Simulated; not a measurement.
How far is this Ge5W2 from the hull?

All numbers below come from DFT PBE, scalar-relativistic, plane waves, PAW. All cells share a 420 eV cutoff and Γ-centred k meshes spaced about 0.3 Å⁻¹ or finer (0.25 for metals, 2π included). No spin polarisation.

Energies over the elements count from the elements' standard structures at the same level, with no fitted energy shifts.

Temperature and zero-point effects are left out. Spin–orbit coupling, which can matter for W, is left out.

The competitors are the elements and 2 reference phases of this chemical system (from databases or known types: Ge2W, Ge3W5), relaxed at the same level; other known phases may be missing.

The candidate was reached from: a cell proposed by chemical analogy.

```yaml
crystal:
  lattice:
    - [-1.64940, 1.64940, 10.73483]
    - [1.64940, -1.64940, 10.73483]
    - [1.64940, 1.64940, -10.73483]
  atoms:
    - { symbol: Ge, position: [0.28457, 0.28457, 0.00000] }
    - { symbol: Ge, position: [0.71543, 0.71543, 0.00000] }
    - { symbol: Ge, position: [0.00000, 0.00000, 0.00000] }
    - { symbol: Ge, position: [0.41248, 0.41248, 0.00000] }
    - { symbol: Ge, position: [0.58752, 0.58752, 0.00000] }
    - { symbol: W, position: [0.84525, 0.84525, 0.00000] }
    - { symbol: W, position: [0.15475, 0.15475, 0.00000] }
```

Problem. Where does it stand against these competitors?

Solution. Not stable. Its formation energy is 0.275 eV/atom. The lowest competing mixture at this composition is this:

| phase | space group | source | share of atoms | ΔE_f (eV/atom) |
| --- | --- | --- | --- | --- |
| Ge | - | element | 0.7143 | -0.0032 |
| W | - | element | 0.2857 | 0.000 |

The lowest database cell of Ge (-0.0032) lies slightly below the reference, hence the non-zero entry.

The mixture lies at -0.002 eV/atom, and the candidate lies 0.28 eV/atom above it. The candidate matches no cell in the subsets of the Crystallography Open Database and the Materials Project at hand. A phase this far over the hull is unlikely to be made.
